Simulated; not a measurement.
## Settings compared: SrB6

input.yaml:

```yaml
crystal:
  lattice:
    - [4.02187821, 0.13960984, -0.02097045]
    - [0.13960984, 4.167661, -0.06279964]
    - [-0.02097045, -0.06279964, 4.21107906]
  atoms:
    - { symbol: Sr, position: [0.020056, 0.97412, 0.966032] }
    - { symbol: B, position: [0.490347, 0.483842, 0.265839] }
    - { symbol: B, position: [0.533022, 0.440801, 0.812909] }
    - { symbol: B, position: [0.180409, 0.459257, 0.502747] }
    - { symbol: B, position: [0.79725, 0.512364, 0.469886] }
    - { symbol: B, position: [0.502099, 0.205375, 0.452276] }
    - { symbol: B, position: [0.494172, 0.754212, 0.542534] }
kpoints:
  mp_grid: { grid: [5, 4, 4], shift: [0.5, 0.0, 0.0] }
magnetization:
  spin_polarized: false
scf:
  occupations: { method: fermi_dirac }
hamiltonian:
  pseudopotentials: { kind: paw }
  xc: r2scan
basis:
  ecutwfc: 500
output:
  forces: true
  stress: true
  eigenvalues: true
  write_density: true
  write_potential: true
  elf: true
  volumetric_format: npy
```

The command:

```bash
dft run input.yaml --threads 1 --pin off --max-ram 2560MiB --backend cpu --events-out ev --progress --plain --runs-dir out
```

Origin of the cell: a known structure type with other elements, at an estimated volume, so it need not be a known compound.

The smearing width isn't typed, so it takes its default of 0.1 eV.

Output of this run (shortened):

```
Pseudopotentials: kind: paw
Pseudopotential: Sr, paw, valence charge 10, recommended cutoff 500 eV (meta_gga), Sr.paw
Pseudopotential: B, paw, valence charge 3, recommended cutoff 500 eV (meta_gga), B.paw
Functional definition: r2SCAN
  exchange = r2scan_x(k0 = k0, k1 = k1, a1 = a1)
  correlation = r2scan_c
Crystal: 7 atoms, lattice volume = 70.486 Å³
Basis set: ecut = 500 eV, 1801 PW (Γ), exchange–correlation on 120×128×128 points (64 copies of the dense FFT grid, shifted against one another)
Bands: 21, of which v1, the nominal top of the filled ones, is band 14 counted from 1 (13 counted from 0)
Symmetry: 1 space group operations
Space group: P1 (ITA 1), of the structure as read, at distance tolerance 4.1e-5 Å
[… 7 lines left out …]
Initial density: superposition of atomic densities (neutral atoms: chi_scale 0, normalization atom), corrected by the library's trained network
Functional: x = r2scan, c = r2scan; τ floored in thin density (d = 2e-4 eV/Å³)
SCF iter   1: F=—  HF=-4493.855401 eV  Δρ=6.64e-3  dr2=2.68e-2  dr2_τ=1.15e0  defer=4
SCF iter   2: F=—  HF=-4493.971418 eV  Δρ=4.61e-3  dr2=1.01e-2  dr2_τ=2.71e-4  defer=63
SCF iter   3: F=—  HF=-4493.974615 eV  Δρ=8.59e-4  dr2=1.09e-3  dr2_τ=1.83e-4  defer=63
SCF iter   4: F=—  HF=-4493.974431 eV  Δρ=5.71e-4  dr2=3.24e-4  dr2_τ=7.73e-6  defer=63
SCF iter   5: F=—  HF=-4493.974387 eV  Δρ=1.01e-4  dr2=1.06e-5  dr2_τ=4.13e-7  defer=63
SCF iter   6: F=—  HF=-4493.974386 eV  Δρ=3.00e-5  dr2=6.37e-7  dr2_τ=5.23e-8  defer=63
SCF iter   7: F=—  HF=-4493.974386 eV  Δρ=1.31e-5  dr2=1.32e-7  dr2_τ=2.72e-9
SCF iter   8: F=-4493.974386 eV  HF=-4493.974386 eV  Δρ=2.81e-6  dr2=6.98e-9  dr2_τ=2.11e-10
SCF 1 converged in 8 iterations: F = -4493.974386 eV  dr2 = 6.98e-9
SCF converged after 8 iterations
Free energy (F): -4493.974386 eV
Harris-Foulkes:  -4493.974386 eV  (|F-HF|=2.63e-9)
Internal energy: -4493.962979 eV  (E = F + TS)
E sigma→0 (E₀):  -4493.968682 eV
Entropy (-TS):   -0.011407 eV (-1.630 meV/atom)
Fermi energy:    9.645393 eV
--- Per-component energies (eV) ---
  E_band       = -33.038001
  E_kinetic    = 559.264848
  E_local      = -760.102812  (includes V_loc(G=0)·N_el)
  E_nonlocal   = 272.592906
  E_hartree    = 183.506841
  E_xc         = -358.173926
  E_vxc        = -433.961544  (∫ρ·V_xc dr)
  E_paw        = -3197.193194  (= ΣΔE_a)
  E_vpaw       = -59.382080  (= ΣTr[D̂ρ^β])
  E_aug_tail   = -0.000011  (compensation charges beyond the density's cutoff)
  E_vtau       = 21.536571  (kinetic-family band-sum trace: ∫τ·v_τ [+ j·A + Jᵃ·Aᵃ] dr)
  E_ewald      = -1193.600943
  E_core_change = -0.256689  (= ΣΔE_core)
  E_smearing   = -0.011407  (= −TS)
  Σ components = -4493.974386   (vs F -4493.974386, Δ=0.00e0)
--- Forces (eV/Å), atoms counted from 1 ---
  atom   1  Sr    -0.175988     0.082541     0.767711
  atom   2  B     -1.256694     3.171617   -11.542273
  atom   3  B     -1.841659     1.948522     0.067181
  atom   4  B      2.418025     2.210540     0.880289
  atom   5  B      1.765012    -3.210889     3.490030
  atom   6  B      0.980320    -8.642424     7.191137
  atom   7  B     -1.889014     4.440101    -0.854034
  max |Σ_I F_I| component: 4.08e-5 eV/Å
--- Stress (GPa, compression-positive) ---
       29.792907     -14.555913       2.385331
      -14.555913      24.376962      -2.801347
        2.385332      -2.801347      13.075042
  P = ⅓ Tr σ = 22.4150 GPa (224.150 kbar)
```

The same input was run again with these changes:

1. `magnetization` { spin_polarized: false } → { spin_polarized: true } (starts: flip); `crystal.symmetry` default → { detect: false }; `basis.ecutrho_ratio` default → 8; typed moments: none
2. `scf.occupations.method` fermi_dirac → gaussian; `scf.occupations.width` default → 0.05
3. `scf.mixing.algorithm` default → msr1; `scf.mixing.beta` default → 0.9; `scf.mixing.ndim` default → 4
4. `hamiltonian.dispersion` default → d4; `accuracy` default → medium

| run | end | SCF iterations | P (GPa) | max force component (eV/Å) | moment (μB) | ΔE(σ→0) (meV/atom) |
| --- | --- | --- | --- | --- | --- | --- |
| base | converged | 8 | 22.41 | 11.542 | – | 0 |
| 1 | converged | 9 | 22.41 | 11.542 | 0.00 | 0.00 |
| 2 | converged | 7 | 22.46 | 11.536 | – | -0.01 |
| 3 | converged | 6 | 22.41 | 11.542 | – | 0.00 |
| 4 | converged | 8 | 21.08 | 11.545 | – | – |

Energies are compared only where functional, datasets, charge and starting cell are the same.

Caveats of the base run: the given cell is far from equilibrium, with atoms too close or a volume far off; the k mesh is coarse if the cell is a metal.

Run 1: spin is on but no moment was typed.

The base run ran for 9.8 s on 1 thread of Intel(R) Xeon(R) 6975P-C (Granite Rapids) (shared host), peak memory 0.55 GiB, from the program's own first density.
